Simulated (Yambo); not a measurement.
Yambo run on SiO2 (space group Fd-3m, No. 227). The wavefunctions are norm-conserving PBEsol (Quantum ESPRESSO, 84 Ry, no spin-orbit coupling) ones on a 4×4×4 mesh (16 occupied bands); a = 5.2317 Å, b = 5.2317 Å, c = 5.2317 Å, α = 60.00°, β = 60.00°, γ = 60.00°.

Yambo input:

```
gw0
dyson
el_el_corr
HF_and_locXC
ppa
em1d
EXXRLvcs= 84 Ry
VXCRLvcs= 336 Ry
Chimod= "HARTREE"
% BndsRnXp
 1 | 182 |
%
NGsBlkXp= 8 Ry
% LongDrXp
 1.0 | 1.0 | 1.0 |
%
PPAPntXp= 27.2114 eV
% GbndRnge
 1 | 182 |
%
GTermKind= "BG"
DysSolver= "n"
ExtendOut
% QPkrange
 1 | 1 | 16 | 17 |
 3 | 3 | 16 | 16 |
%
```

k points by index: 1 = Γ, 3 = L.

Resulting energies as the program prints them:

```
#    K-point    Band    Eo [eV]    E [eV]    E-Eo [eV]    Vxc [eV]    Vnlxc [eV]    Sc|Eo [eV]    Sc|E [eV]    dSc/dw|Eo [eV]    Re(Z)    Im(Z)
#
    1    16    -0.005753    -1.787440    -1.781687    -20.08723    -25.71304    3.466829    3.844124    -5.762031    0.825251    -0.995996E-3
    1    17    5.574219    6.557013    0.982793    -8.167600    -4.474510    -2.593447    -2.710297    -3.235118    0.893744    -0.665937E-3
    3    16    0.000000    -1.765850    -1.765850    -20.10174    -25.73005    3.488425    3.862465    -5.763549    0.825213    -0.994727E-3
```
(The two width columns are left out.) Convergence of these settings isn't established.

Geometry of the Materials Project entry, not relaxed at this level.

This is not the ordinary phase of the substance.
